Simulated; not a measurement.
## Sr3RhN3: field gradients at two levels of theory

Cell: a computed structure from the Materials Project (it need not be an observed phase).

Space group P6_3/m (No. 176); a = 7.6895, c = 5.3063 Å, γ = 120.00°.

```csv
site,Wyckoff,site symmetry,x,y,z
Sr,6h,m..,0.9059,0.6367,0.2500
Rh,2c,-6..,0.6667,0.3333,0.7500
N,6h,m..,0.8935,0.5943,0.7500
```

One atom of each set is listed.

First run. Method: Kohn–Sham DFT, PBE, plane waves and PAW, scalar-relativistic, 420 eV cutoff, Γ-centred 5×5×6 k-points, Fermi–Dirac smearing 0.05 eV.

```tsv
site	V_zz (10²¹ V/m²)	η
Sr	9.96	0.38
Rh	-14.14	0.00
N	-3.41	0.44
```

Second run. The same atoms and settings, except that the functional is r2SCAN and the cutoff is 500 eV.

Problem. Given the first result, estimate the second.

Solution. 

```json
{"site": "Sr", "V_zz": "10.71", "η": "0.40", "change of V_zz": "+0.75"}
{"site": "Rh", "V_zz": "-15.36", "η": "0.00", "change of V_zz": "-1.22"}
{"site": "N", "V_zz": "-3.99", "η": "0.46", "change of V_zz": "-0.58"}
```

The largest change of V_zz is on Rh, from -14.14 to -15.36. In per cent, |V_zz| changes by +8 on Sr, +9 on Rh, +17 on N (all sites that start above 2).

With no gap above 0.1 eV, as in a metal, the gradients can converge slowly in k. Without spin–orbit coupling (the program notes it for Rh and Sr) the gradients can shift by some per cent, and by up to a factor of two, as the program warns. With these PAW files V_zz is typically within 2 to 3 % of all-electron values, but misses above 10 % occur on Rh. Semilocal functionals make gaps too small and can close them, so the real compound need not be a metal.

Of two timed runs behind this (inputs of 14 atoms), the shorter took 35 s of wall time and the longer 75 s, on one thread of Arm Neoverse V2. Launch command: `dft run input.yaml --threads 1 --pin off --max-ram 2560MiB --backend cpu --events-out ev --progress --plain --runs-dir out`. The hosts were shared, so the times are rough. The program was a development build.
